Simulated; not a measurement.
Phonons of a relaxed structure of Hf by density-functional perturbation theory (low response-accuracy setting, no LO–TO term) at Γ and zone-boundary points with q components 0 or ½ of the primitive reciprocal vectors. These are PBE (plane waves to 420 eV, PAW, scalar-relativistic) values and carry that method's errors. Γ-centred k-mesh 18×18×10, Fermi–Dirac smearing 0.05 eV. The values are rounded to 5 cm⁻¹; in metals and narrow-gap cells they move by 10 % and more with mesh and smearing.

```
Hf
1.0
    3.20412     0.00000     0.00000
   -1.60206     2.77485     0.00000
    0.00000     0.00000     5.06897
Hf
2
Direct
  0.33333   0.66667   0.25000
  0.66667   0.33333   0.75000
```

Space group P6₃/mmc (No. 194), hcp (Mg type).

| q | wavenumbers (cm⁻¹; i marks imaginary) |
|---|---|
| Γ | 0 (×3), 80 (×2), 95 |
| M (½, 0, 0) | 65, 70, 115, 120, 130, 135 |
| A (0, 0, ½) | 55 (×4), 105 (×2) |
| L (½, 0, ½) | 100 (×4), 150 (×2) |

No instability shows at these points (nothing beyond 15i cm⁻¹, the threshold used here). Other wavevectors were not sampled, so this does not prove stability.

No spin polarisation in the result.
